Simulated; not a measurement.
Input:

Input:
```yaml
crystal:
  lattice:
    - [4.0958113238, 0.0, 0.0]
    - [0.0, 4.0958113238, 0.0]
    - [0.0, 0.0, 4.0958113238]
  atoms:
    - { symbol: Sr, position: [0.5, 0.5, 0.5] }
    - { symbol: Zr, position: [0.0, 0.0, 0.0] }
    - { symbol: O, position: [0.0, 0.5, 0.0] }
    - { symbol: O, position: [0.5, 0.0, 0.0] }
    - { symbol: O, position: [0.0, 0.0, 0.5] }
kpoints:
  mp_grid: { grid: [6, 6, 6] }
hamiltonian:
  xc: lda
  pseudopotentials: { kind: paw }
scf:
  occupations: { method: fixed }
phonons:
  method: dfpt
  response_accuracy: low
  qmesh: [3, 3, 3]
  interpolated_qmesh: [13, 13, 13]
  dielectric: true
  rigid_motions: translations
  temperatures: { t_max: 1000, t_step: 50 }
  qpath:
    path:
      - [[0.0, 0.0, 0.0], [0.0, 0.5, 0.0], [0.5, 0.5, 0.0], [0.0, 0.0, 0.0], [0.5, 0.5, 0.5], [0.0, 0.5, 0.0]]  # Γ-X-M-Γ-R-X
      - [[0.5, 0.5, 0.5], [0.5, 0.5, 0.0]]  # R-M
    npoints: 13
```

Output (shortened):

```
Pseudopotential: Sr, paw, valence charge 10
Pseudopotential: Zr, paw, valence charge 12
Pseudopotential: O, paw, valence charge 6
Functional definition: SPW92
Crystal: 5 atoms, lattice volume = 68.710 Å³
Basis set: ecut = 420 eV, 1357 PW (Γ), exchange–correlation on 60×60×60 points (8 copies of the dense FFT grid, shifted against one another)
Bands: 25, of which v1, the nominal top of the filled ones, is band 20 counted from 1 (19 counted from 0)
Symmetry: 48 space group operations
k-points: 80 of 216 (irreducible under 2 space group operations, time reversal used)
SCF iter   1: F=—  HF=-9196.852853 eV  |F-HF|=—  |Δ(HF+E_count)|=         —  Δρ=1.70e-2  dr2=1.82e-1  ethr=1.77e-3  ⟨swp⟩=5.0  Hψ=9101  notcnv=0  defer=128
preconditioner: auto → Resta (q_TF=auto, 2.493 Å⁻¹)
SCF iter   2: F=—  HF=-9196.811953 eV  |F-HF|=—  |Δ(HF+E_count)|=   4.09e-2  Δρ=5.90e-3  dr2=1.04e-2  ethr=4.55e-4  ⟨swp⟩=2.1  Hψ=3561  notcnv=0  defer=209
SCF iter   3: F=—  HF=-9196.809233 eV  |F-HF|=—  |Δ(HF+E_count)|=   2.72e-3  Δρ=2.19e-3  dr2=1.85e-3  ethr=2.59e-5  ⟨swp⟩=2.1  Hψ=3266  notcnv=0  defer=227
SCF iter   4: F=—  HF=-9196.808692 eV  |F-HF|=—  |Δ(HF+E_count)|=   5.41e-4  Δρ=3.37e-4  dr2=3.19e-5  ethr=4.64e-6  ⟨swp⟩=2.6  Hψ=2836  notcnv=0  defer=228
SCF iter   5: F=—  HF=-9196.808685 eV  |F-HF|=—  |Δ(HF+E_count)|=   7.02e-6  Δρ=4.60e-5  dr2=9.68e-7  ethr=7.98e-8  ⟨swp⟩=2.4  Hψ=3449  notcnv=0  defer=186
SCF iter   6: F=—  HF=-9196.808686 eV  |F-HF|=—  |Δ(HF+E_count)|=   9.97e-7  Δρ=6.88e-6  dr2=3.07e-8  ethr=2.42e-9  ⟨swp⟩=2.2  Hψ=2781  notcnv=0  defer=101
SCF iter   7: F=—  HF=-9196.808686 eV  |F-HF|=—  |Δ(HF+E_count)|=   9.10e-9  Δρ=1.44e-6  dr2=1.24e-9  ethr=7.67e-11  ⟨swp⟩=2.0  Hψ=3284  notcnv=0  defer=101
SCF iter   8: F=—  HF=-9196.808686 eV  |F-HF|=—  |Δ(HF+E_count)|=  4.31e-10  Δρ=5.34e-7  dr2=1.56e-10  ethr=1.00e-12  ⟨swp⟩=14.9  Hψ=14672  notcnv=0
SCF iter   9: F=-9196.808686 eV  HF=-9196.808686 eV  |F-HF|=0.00e0  |Δ(HF+E_count)|=    0.00e0  Δρ=3.69e-8  dr2=7.13e-13  ethr=1.00e-12  ⟨swp⟩=6.8  Hψ=9684  notcnv=0
SCF 1 converged in 9 iterations: F = -9196.808686 eV  dr2 = 7.13e-13
DFPT response loops at Γ: preconditioner auto → none (the input reference at scf.mixing.eps_inf says where Resta's filter doesn't serve); β = 0.50 …
── the response to a field inside a basis, on 6×6×6 k-points: an SCF that follows is theirs, and a resumed run solves both again ──
Crystal: 5 atoms, lattice volume = 68.710 Å³
Bands: 21, of which v1, the nominal top of the filled ones, is band 20 counted from 1 (19 counted from 0)
k-points: 10 of 216
SCF iter   1: F=—  HF=-9196.813650 eV  |F-HF|=—  |Δ(HF+E_count)|=         —  Δρ=6.51e-4  dr2=4.94e-5  ethr=1.00e-1
preconditioner: auto → Resta (q_TF=auto, 2.493 Å⁻¹)
SCF iter   2: F=—  HF=-9196.813633 eV  |F-HF|=—  |Δ(HF+E_count)|=   1.68e-5  Δρ=2.94e-4  dr2=1.73e-5  ethr=1.23e-7
SCF iter   3: F=—  HF=-9196.813629 eV  |F-HF|=—  |Δ(HF+E_count)|=   3.64e-6  Δρ=1.32e-4  dr2=1.85e-6  ethr=4.33e-8
SCF iter   4: F=-9196.813629 eV  HF=-9196.813629 eV  |F-HF|=6.18e-9  |Δ(HF+E_count)|=   5.77e-7  Δρ=4.52e-6  dr2=1.11e-8  ethr=4.63e-9
SCF 1 converged in 4 iterations: F = -9196.813629 eV  dr2 = 1.11e-8
DFPT response loops at Γ: mixed as the last ones told, above
NSCF: frozen V_eff on 20 k-points
NSCF: frozen V_eff on 192 k-points
DFPT response loops at q = (0, 0, 0.3333333333333333) (fractional): preconditioner auto → Resta (q_TF=auto, 2.493 Å⁻¹)  ε∞=4.3 (no band partly filled) …
NSCF: frozen V_eff on 288 k-points
DFPT response loops at q = (0, 0.3333333333333333, 0.3333333333333333) (fractional): mixed as the last ones told, above
NSCF: frozen V_eff on 432 k-points
DFPT response loops at q = (0.3333333333333333, 0.3333333333333333, 0.3333333333333333) (fractional): mixed as the last ones told, above
WARN: on the 13×13×13 q-mesh 215 entries of the irreducible table, 2.625e0 modes per cell, the lowest at -191.55 cm⁻¹, stand at or below zero and are read as …
SCF converged after 9 iterations
Free energy (F): -9196.808686 eV
Harris-Foulkes:  -9196.808686 eV  (|F-HF|=0.00e0)
Internal energy: -9196.808686 eV  (E = F + TS)
E sigma→0 (E₀):  -9196.808686 eV
Fermi energy:    9.129177 eV
--- Per-component energies (eV) ---
  E_band       = -163.055210
  E_kinetic    = 1109.237176
  E_local      = -2256.026171  (includes V_loc(G=0)·N_el)
  E_nonlocal   = 434.771773
  E_hartree    = 711.086994
  E_xc         = -553.765049
  E_vxc        = -637.579683  (∫ρ·V_xc dr)
  E_paw        = -5886.470950  (= ΣΔE_a)
  E_vpaw       = -235.639849  (= ΣTr[D̂ρ^β])
  E_aug_tail   = 0.007551  (compensation charges beyond the density's cutoff)
  E_ewald      = -2756.605312
  E_core_change = 0.955301  (= ΣΔE_core)
  E_smearing   =  0.000000  (= −TS)
  E_closure    = 0.000000  (closes the sum)
  Σ components = -9196.808686   (vs F -9196.808686, Δ=0.00e0)
  [band-id]    e_kinetic+e_local+e_nonlocal+2·e_hartree+e_vxc+e_vpaw+e_augmentation_tail = -163.055215   (vs E_band -163.055210, Δ=-4.85e-6)
--- Band table (eV; the first three rows and the last of 80) ---
  k-point 0: bands = ["-37.2939", "-23.9433", "-15.6305", "-15.6305", "-15.6305", "-7.2561", "-6.8388", "-6.8388", "-5.9321", "-5.9321", "-5.9321", "7.3325", "7.3325", "7.3325", "8.0579", "8.0579", "8.0579", "8.9007", "8.9007", "8.9007", "12.4500", "12.4500", …
  k-point 1: bands = ["-37.2928", "-23.9410", "-15.7175", "-15.6278", "-15.6278", "-7.3319", "-6.8317", "-6.6186", "-5.9277", "-5.9277", "-5.7546", "6.9900", "7.2525", "7.2525", "7.7908", "7.7908", "7.8616", "8.0511", "8.8422", "8.8422", "12.5526", "13.1030", …
  k-point 2: bands = ["-37.2904", "-23.9362", "-15.8816", "-15.6225", "-15.6225", "-7.5533", "-6.8175", "-5.9779", "-5.9190", "-5.9190", "-5.4847", "5.9129", "7.0746", "7.0746", "7.1055", "7.3695", "7.3695", "7.5156", "8.7849", "8.7849", "12.7886", "14.4224", …
  k-point 79: bands = ["-37.2802", "-23.9124", "-15.9432", "-15.9432", "-15.9432", "-6.1106", "-6.1106", "-6.1106", "-5.5909", "-5.5909", "-5.5909", "5.1363", "5.1363", "5.5413", "5.5413", "5.5413", "5.5804", "9.1292", "9.1292", "9.1292", "15.3075", …
--- Phonons (Γ-DFPT): 4 representative perturbations + reference, on 80 of 216 k-points (Σ response iterations 12) ---
  ASR residual: 1.107e-4 → 0.000e0 eV/Å²; symmetrization residual: 2.583e-5 eV/Å²
  ASR residual per site (eV/Å²): 1.11e-4 2.55e-5 1.92e-5 1.92e-5 1.92e-5
  Γ frequencies (cm⁻¹): -95.74 -95.74 -95.74 0.00 0.00 0.00 52.47 52.47 52.47 192.03 192.03 192.03 595.26 595.26 595.26
  ε∞ (high-frequency dielectric tensor):
        4.615461     0.000000     0.000000
        0.000000     4.615461     0.000000
        0.000000     0.000000     4.615461
  ε⁰ (static dielectric tensor): not given — an optical mode at Γ is not stable, and the ionic part, a sum over the modes at Γ, is formed only where all of …
  softest optical mode at Γ: -95.74 cm⁻¹; the repairs (sum rule, projections) moved no ω² at Γ by more than (2.63 cm⁻¹)²
  Born effective charges Z* (e; rows j = field, columns β = displacement):
    site 0:
         2.57096    0.00000    0.00000
         0.00000    2.57096    0.00000
         0.00000    0.00000    2.57096
    site 1:
         5.98728    0.00000    0.00000
         0.00000    5.98728    0.00000
         0.00000    0.00000    5.98728
    site 2:
        -1.87073    0.00000    0.00000
         0.00000   -4.81677    0.00000
         0.00000    0.00000   -1.87073
    site 3:
        -4.81677    0.00000    0.00000
         0.00000   -1.87073    0.00000
         0.00000    0.00000   -1.87073
    site 4:
        -1.87073    0.00000    0.00000
         0.00000   -1.87073    0.00000
         0.00000    0.00000   -4.81677
  Z* charge neutrality: 9.873e-3 e pre-enforcement
  solved inside a basis spanned on kpoints, on 6×6×6 k-points, its susceptibility summed on 10×10×10: ε∞ is read to err by 1.5e-2, Z* by 3.2e-2 e (field_mesh …
  optical modes at Γ without the LO–TO term, one row a degenerate level:
      ω (cm⁻¹)  modes    IR ((D/Å)²/amu)
        -95.74      3            49.5734
         52.47      3             0.0000
        192.03      3            31.1505
        595.26      3            82.3444
  optical modes at Γ + LO–TO along q̂ = [1.0000, 0.0000, 0.0000]:
      ω (cm⁻¹)  modes    IR ((D/Å)²/amu)
        -95.74      2            33.0490
         52.47      3             0.0000
        120.80      1             0.4385
        192.03      2            20.7670
        340.31      1             6.8940
        595.26      2            54.8963
        785.63      1            47.0237
  optical modes at Γ + LO–TO along q̂ = [0.0000, 1.0000, 0.0000]:
      ω (cm⁻¹)  modes    IR ((D/Å)²/amu)
        -95.74      2            33.0490
         52.47      3             0.0000
        120.80      1             0.4385
        192.03      2            20.7670
        340.31      1             6.8940
        595.26      2            54.8963
        785.63      1            47.0237
  optical modes at Γ + LO–TO along q̂ = [0.0000, 0.0000, 1.0000]:
      ω (cm⁻¹)  modes    IR ((D/Å)²/amu)
        -95.74      2            33.0490
         52.47      3             0.0000
        120.80      1             0.4385
        192.03      2            20.7670
        340.31      1             6.8940
        595.26      2            54.8963
        785.63      1            47.0237
  non-analytic LO–TO correction: the dipole-dipole term of the run's Born effective charges and high-frequency dielectric tensor (where they are solved with …
--- Phonons (arbitrary-q DFPT): 4 irreducible q on the 3×3×3 mesh ---
  q = [0.0000, 0.0000, 0.0000] (star 1, of the zone-centre solve; hermiticity 2.81e-6, symmetrization 3.01e-7): -95.74 -95.74 -95.74  0.00  0.00 0.00 52.47 52.47 52.47 192.03 192.03 192.03 595.26 595.26 595.26
  q = [0.0000, 0.0000, 0.3333] (star 6, 9 solved perturbations in 756 linear systems a pass and spin channel, the states on 96 of 216 k-point pairs; hermiticity 1.61e-6, symmetrization 2.13e-11): -45.13 -45.13 41.66 41.66 117.80 129.60 153.57 153.57 198.96 …
  q = [0.0000, 0.3333, 0.3333] (star 12, 9 solved perturbations in 1116 linear systems a pass and spin channel, the states on 144 of 216 k-point pairs; hermiticity 1.40e-6, symmetrization 1.45e-11): -141.52 -65.48 32.73 43.52 127.24 162.07 174.13 196.97 …
  q = [0.3333, 0.3333, 0.3333] (star 8, 4 solved perturbations in 594 linear systems a pass and spin channel, the states on 216 of 216 k-point pairs; hermiticity 1.05e-6, symmetrization 1.98e-11): -157.68 -134.51 -134.51 44.91 44.91 59.94 277.14 282.69 282.69 …
  sum rule: each row above includes the acoustic sum rule's correction from the zone centre's row sums; it moved no ω² by more than (0.59 cm⁻¹)²
  mesh force constants: q→R imaginary residual 1.55e-16; ASR residual 1.107e-4 → 0.000e0 eV/Å²; symmetrization residual 1.776e-14 eV/Å²
  interpolated dispersion: 81 rows × 15 modes
  density of states and harmonic sums: on the 13×13×13 q-mesh, interpolated from the force constants of a 3×3×3 supercell (with the dipole–dipole term)
  largest difference from the sums on the solved wave vectors: F 5.51e-2 eV, S 7.06e-5 and C_V 1.62e-5 eV/K
  zero-point energy: 0.242299 eV/cell   skipped modes (ω ≤ 0): 218, of them read as no rigid motion or as one in doubt …
```

Cost: about 12 core-minutes (a rough figure) on shared cores.

Space group Pm-3m (cubic perovskite). The first step of the workflow began from a Materials Project structure, measured or hypothetical; the Crystallography Open Database files this formula in space group No. 221, but the cells were not matched. Whether it is the stable phase at ambient conditions was not checked. The LDA relaxation kept the symmetry of its start. At this level the phase is dynamically unstable (imaginary phonons). No spin polarisation was allowed. Scalar-relativistic: spin–orbit coupling is off unless named, which matters more the heavier the elements.

Potentials: the later of the program's two PAW sets.

The program is a plane-wave DFT code.
